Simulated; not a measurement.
Question: Free-standing sheets of PtS2, 1T layer and VAs4Si2, MA2Z4 (prismatic core, outer Z over the empty site)-type layer are relaxed with DFT-r²SCAN+D4 with PAW potentials. Aligned at the vacuum level, what band offsets and what type of junction result?

Answer: PtS2: VBM -6.66, CBM -4.60 eV; VAs4Si2: VBM -5.31, CBM -5.16 eV. Valence offset 1.35 eV (VAs4Si2 higher), conduction offset 0.56 eV (VAs4Si2 lower): type I (straddling).

Mismatch of the primitive lattice constants: 3.527 against 3.613 Å, 2.4 %.

Natural alignment of Kohn–Sham levels: no interface dipole, strain or quasiparticle shift.

Spin orders computed, not proven ground states: VAs4Si2, MA2Z4 (prismatic core, outer Z over the empty site)-type layer ferromagnetic. All cells were relaxed under the symmetry of their starts (and spin orders); stability against distortions was not tested throughout. Rows with no word on spin ran without spin polarisation. Spin–orbit coupling is left out wherever it is not named. Constructed layers (a layer type filled with these elements): VAs4Si2, MA2Z4 (prismatic core, outer Z over the empty site)-type layer.

Potentials: the later of the program's two PAW sets.

Edges and masses are those of Kohn–Sham bands, whose gap is no quasiparticle gap.
